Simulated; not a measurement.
An input:

Input:
```yaml
crystal:
  lattice:
    - [-2.305, 2.305, 2.305]
    - [2.305, -2.305, 2.305]
    - [2.305, 2.305, -2.305]
  atoms:
    - { symbol: Eu, position: [0.0, 0.0, 0.0], spin: 7.0 }
kpoints:
  mp_grid: { grid: [10, 10, 10] }
hamiltonian:
  xc: r2scan
  pseudopotentials: { kind: paw }
magnetization: { spin_polarized: true }
scf:
  occupations: { method: gaussian, width: 0.1 }
relax:
  f_tol: 0.02
  max_steps: 150
  cell: {}
output: { eigenvalues: true, populations: true }
```

Task: How many symmetry operations and irreducible k-points will the run report?

Result: 48 operations, 47 of 1000 k-points.

Task: With a cutoff of 500 eV, how many plane waves at Γ in the starting cell?

Result: 1253.

The relaxation took about 51 core-seconds (a rough figure) on shared server cores.

Space group Im-3m (bcc (W type)). The cell was relaxed with r²SCAN under the symmetry of its start. The runs shown start from the moments given; the last run of the workflow is ferromagnetic, chosen from 3 collinear starts compared on coarse meshes (ties went to the first, and starts can fall back to one state), not a proven ground state. Textbook magnetic order: helical. The 4f shell is in the valence, and the state reached may lie above the lowest one. No Hubbard U is applied. Scalar-relativistic: spin–orbit coupling is off unless named, which matters more the heavier the elements.

Potentials: the later of the program's two PAW sets.

The program is a plane-wave DFT code.
